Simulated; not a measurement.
Q: Each is relaxed and computed with PBEsol (plane waves, PAW). Which is the only metal?
A. BAs, P6_222 (B on 3d, As on 3c)
B. YCo3B2, P6/mmm (Y on 1a, Co on 3g, B on 2c)
C. B6As, R-3m (B on 18h, B on 18h, As on 6c)
D. WO3, P6/mmm (W on 3f, O on 6l, O on 3g)

A: B, YCo3B2, P6/mmm (Y on 1a, Co on 3g, B on 2c). YCo3B2: metal; B6As: gap 2.62 eV (indirect); BAs: gap 0.31 eV (indirect); WO3: gap 0.61 eV (indirect). Typed or built starts, not in the databases checked: BAs, P6_222 (B on 3d, As on 3c). Not the usual ambient phase: BAs, P6_222 (B on 3d, As on 3c). Standing as an ambient phase not checked: YCo3B2, P6/mmm (Y on 1a, Co on 3g, B on 2c); B6As, R-3m (B on 18h, B on 18h, As on 6c); WO3, P6/mmm (W on 3f, O on 6l, O on 3g). Began spin-polarised and lost the moments: YCo3B2, P6/mmm (Y on 1a, Co on 3g, B on 2c). All cells were relaxed under the symmetry of their starts (and spin orders); stability against distortions was not tested throughout. Rows with no word on spin ran without spin polarisation. Spin–orbit coupling is left out wherever it is not named.

Potentials: the later of the program's two PAW sets.
